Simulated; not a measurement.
HgS (zinc blende)

```xyz
2
Lattice="0.0000 2.9642 2.9642 2.9642 0.0000 2.9642 2.9642 2.9642 0.0000" Properties=species:S:1:pos:R:3 pbc="T T T"
S      1.4821     1.4821     1.4821
Hg     0.0000     0.0000     0.0000
```

The slice is a {111} plane (indices of the conventional cell) through the point (0.000, 0.000, 0.000) (fractional), spanned by u = [100] and v = [-1 2 0] in vectors of this cell: u (4.19 Å) and v (7.26 Å, at 90° to u). It covers one period; positions are fractions (u, v).

Level of theory: r2SCAN (plane waves to 500 eV, PAW, scalar-relativistic). k mesh 10×10×10. Near the nuclei the fields are pseudised (PAW); where an atom keeps semicore shells as valence, they peak there. At this level the bands of HgS touch or barely overlap. HgS was relaxed with its symmetry unable to fall. Spin-orbit coupling is left out, though Hg is heavy.

Problem. Sketch the electrostatic potential energy of an electron, from the cell's mean on this plane as a map.

Solution. 
| v \ u | 0.00 | 0.14 | 0.29 | 0.43 | 0.57 | 0.71 | 0.86 |
|---|---|---|---|---|---|---|---|
| 0.92 | x | x | 2.8 | 6.4 | 6.4 | 2.8 | x |
| 0.83 | -0.2 | 2.7 | 5.8 | 6.8 | 6.8 | 5.8 | 2.7 |
| 0.75 | -0.1 | 3.5 | 6.2 | 6.3 | 6.3 | 6.2 | 3.5 |
| 0.67 | x | -0.1 | 4.1 | 1.1 | 1.1 | 4.1 | -0.1 |
| 0.58 | 0.1 | 2.7 | <-2.0 | x | x | <-2.0 | 2.7 |
| 0.50 | 5.9 | 4.4 | x | x | x | x | 4.4 |
| 0.42 | 6.7 | 5.4 | <-2.0 | x | x | <-2.0 | 5.4 |
| 0.33 | 6.9 | 6.5 | 4.6 | 0.7 | 0.7 | 4.6 | 6.5 |
| 0.25 | 6.2 | 6.4 | 5.4 | 1.1 | 1.1 | 5.4 | 6.4 |
| 0.17 | 0.3 | 2.9 | 3.5 | x | x | 3.5 | 2.9 |
| 0.08 | x | x | 1.9 | 1.2 | 1.1 | 1.9 | x |
| 0.00 | x | x | -0.1 | 5.7 | 5.7 | -0.1 | x |

Values: electrostatic potential energy of an electron, from the cell's mean, in eV. Points within 1 Å of a nucleus are blanked (x), as the pseudised field means little there. Values under -2 eV are set to -2. The zero, the cell's mean, hangs on the PAW cores.
